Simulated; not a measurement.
The cell below belongs to a search over invented structures; it isn't taken from experiment.

Input and command of a plane-wave DFT calculation:

```yaml
crystal:
  lattice:
    - [-2.5212110476, 2.5212110476, 4.9278665653]
    - [2.5212110476, -2.5212110476, 4.9278665653]
    - [2.5212110476, 2.5212110476, -4.9278665653]
  atoms:
    - { symbol: Mo, position: [0.5, 0.0, 0.5], spin: 0.57 }
    - { symbol: Mo, position: [0.0, 0.5, 0.5], spin: 0.57 }
    - { symbol: Se, position: [0.0, 0.0, 0.0] }
    - { symbol: Se, position: [0.75, 0.25, 0.5] }
    - { symbol: Se, position: [0.25, 0.75, 0.5] }
    - { symbol: S, position: [0.5, 0.5, 0.0] }
basis:
  ecutwfc: 420
kpoints:
  mp_grid: { grid: [6, 6, 6] }
hamiltonian:
  xc: pbe
scf:
  occupations: { method: gaussian, width: 0.1 }
  lower_state_search: "off"
output:
  forces: true
  stress: true
  eigenvalues: true
  populations: true
magnetization:
  spin_polarized: true
relax:
  adjacent_minimum: "off"
  f_tol: 0.04
  max_steps: 70
  cell: { stress_tol: 0.4 }
```

```bash
dft run input.yaml --threads 1 --pin off --max-ram 2560MiB --backend cpu --events-out ev --progress --plain --runs-dir out
```

Processor: Intel(R) Xeon(R) Processor @ 2.70GHz, 1 thread, on a host shared with other jobs.

Estimate time, memory and problem size.

About 2.7 min, peak memory 0.67 GiB. It solves 50 bands at 30 k points (after reduction by symmetry) with about 2429 plane waves (on the last cell), in 46 SCF iterations over 4 ionic steps.
